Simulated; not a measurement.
GdTl3:
```xyz
4
Lattice="4.7511 0.0000 0.0000 0.0000 4.7511 0.0000 0.0000 0.0000 4.7511" Properties=species:S:1:pos:R:3 pbc="T T T"
Gd     0.0000     0.0000     0.0000
Tl     0.0000     2.3755     2.3755
Tl     2.3755     0.0000     2.3755
Tl     2.3755     2.3755     0.0000
```
Starting moments (μB, in the order of the atoms Gd Tl Tl Tl): 7.3 0.0 0.0 0.0.

Relaxed with r²SCAN. Special points in fractions of this cell's reciprocal vectors: Γ (0.000, 0.000, 0.000); X (0.000, 0.500, 0.000); M (0.500, 0.500, 0.000); R (0.500, 0.500, 0.500).

List the band energies nearest the Fermi level at these points for r²SCAN in a plane-wave PAW code.

In eV from the Fermi level; about four levels below and three above (degenerate sets whole), none deeper than 8.9 eV; points with the same levels are listed once.

```csv
k,below,above
Γ ↑,-4.18 -4.18 -1.36 -1.36 -1.36,1.98 1.98 1.98
X ↑,-3.46 -1.38 -1.38 -0.91,1.04 1.87 1.87
M ↑,-5.93 -5.93 -3.69 -0.44 -0.44,1.24 2.15 2.28
R ↑,-3.19 -2.27 -2.27 -2.27,2.48 2.68 2.68
Γ ↓,-4.12 -4.12 -1.33 -1.33 -1.33,0.96 0.96 0.96
X ↓,-3.60 -1.05 -1.05 -0.48,0.89 0.89 1.08
M ↓,-7.41 -6.52 -6.52 -3.40,0.12 0.12 0.97 0.97
R ↓,-3.29 -2.06 -2.06 -2.06,1.11 1.11 1.11
```

Space group Pm-3m (Cu3Au type). The workflow started from an entry of the Crystallography Open Database (COD). Its standing as an ambient phase is unchecked. Symmetry was held in the r²SCAN relaxation; whether a distortion lowers the energy is not shown. Spin order of the final state: ferromagnetic, the only order run, not a proven ground state. The cell computed holds one magnetic atom, so no antiferromagnetic order was within reach. The 4f shell is in the valence, and the state reached may lie above the lowest one. Other orbital occupations within this spin state were not tried. No Hubbard U is applied. Spin–orbit coupling is left out wherever it is not named.

Potentials: the later of the program's two PAW sets.
